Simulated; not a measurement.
Rb2PdF6 in space group Fm-3m (No. 225; Rb on 8c, Pd on 4a, F on 24e) at seven volumes, DFT-LDA with PAW potentials, shape and atoms relaxed at each. One row is withheld.

```tsv
V (Å³/atom)	P (GPa)	gap on the k-mesh (eV)
14.123	3.29	2.20
14.589	1.95	2.23
15.054	0.88	2.26
15.520	-0.01	2.28
15.986	?	?
16.451	-1.31	2.32
16.917	-1.78	2.34
```

**Question.** Fit the shown pressures and predict the withheld one.

**Answer.** P = (3/2)B₀(x^(7/2) − x^(5/2))[1 + (3/4)(B′ − 4)(x − 1)] with x = (V₀/V)^(2/3). Least squares on the six rows gives V₀ = 15.515 Å³/atom, B₀ = 26.6 GPa, B′ = 5.89. At V = 15.986, x = 0.9803 and P = -0.73 GPa. The run itself gave -0.72 GPa.

**Question.** Do the same for the gap.

**Answer.** A parabola in y = ln(V/V₀) gives E_g = 2.28 + (0.8)y + (-1)y² eV; at y = 0.0299 that is 2.30 eV. The run gave 2.30 eV.

The first step of the workflow began from a Materials Project structure, measured or hypothetical; the Crystallography Open Database files this formula in space group No. 225, but the cells were not matched. Whether it is the stable phase at ambient conditions was not checked. Symmetry was held in the LDA relaxation; phonons on a q-mesh show no instability. The run is not spin-polarised. Spin–orbit coupling is left out wherever it is not named.

Potentials: the later of the program's two PAW sets.
